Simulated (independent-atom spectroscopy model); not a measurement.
# Angle-resolved photoemission from 1.7 nm CeO₂ on GaAs

Calculated: angle-resolved photoelectron peak ratio of a uniform film on a substrate, with effective attenuation lengths from TPP-2M inelastic mean free paths (nominal band gaps) corrected for elastic scattering by the single-scattering albedo, Dirac-Hartree-Slater cross sections, magic-angle geometry in the dipole approximation. Angles are from the surface normal. Film CeO₂ (6.6 g/cm³) on GaAs (5.32 g/cm³), photon energy 1253.6 eV, peaks Ce 3d5/2 (film) and As 3p3/2 (substrate).

Attenuation lengths: 0.695 nm for the film peak in the film, 1.61 nm for the substrate peak in the film and 1.98 nm in the substrate.

The ratio is R = R∞·[1 − exp(−d/(L_f cos θ))]/exp(−d/(L_s cos θ)), with L_f and L_s the first two lengths and R∞ = 4.286 the ratio of the bulk signals, which holds the third.

```csv
emission angle (°),film/substrate ratio
0,11.2
10,11.5
20,12.2
30,13.6
40,16.3
45,18.4
50,21.6
55,26.5
```
